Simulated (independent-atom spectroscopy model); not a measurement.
Calculated: specular X-ray reflectivity by Parratt recursion with Névot-Croce roughness and Henke factors; no beam divergence or background; θ is the grazing angle of incidence, not 2θ. Photon energy 8047.8 eV (λ = 1.5406 Å).

Task: A film of LiNbO₃ lies on InP (density 4.81 g/cm³, roughness 0.47 nm). What thickness, density and surface roughness give this curve?

```
θ (°)  log₁₀ R
  0.1    -0.01
 0.15    -0.02
  0.2    -0.03
 0.25    -0.06
  0.3    -0.48
 0.35    -1.32
  0.4    -1.43
 0.45    -1.74
  0.5    -2.15
 0.55    -2.41
  0.6    -2.44
 0.65    -2.50
  0.7    -2.68
 0.75    -2.94
  0.8    -3.16
 0.85    -3.19
  0.9    -3.18
 0.95    -3.27
    1    -3.45
 1.05    -3.67
  1.1    -3.77
 1.15    -3.75
  1.2    -3.76
 1.25    -3.85
  1.3    -4.04
 1.35    -4.21
  1.4    -4.25
 1.45    -4.22
  1.5    -4.24
 1.55    -4.35
  1.6    -4.53
 1.65    -4.66
  1.7    -4.66
 1.75    -4.64
  1.8    -4.68
 1.85    -4.80
  1.9    -4.96
 1.95    -5.05
    2    -5.04
 2.05    -5.03
```

Result: The curve was made with thickness 15.1 nm, density 4.08 g/cm³ and roughness 0.35 nm. In a fit the fringe spacing fixes the thickness, the fringe contrast the density (the film is lighter than the substrate, whose critical angle can dominate), and the decay at high angle the roughness. Three successive clear minima on this grid, from 1.1° to 1.7°, give λ/(2Δsin θ) ≈ 15 nm without a refraction correction.
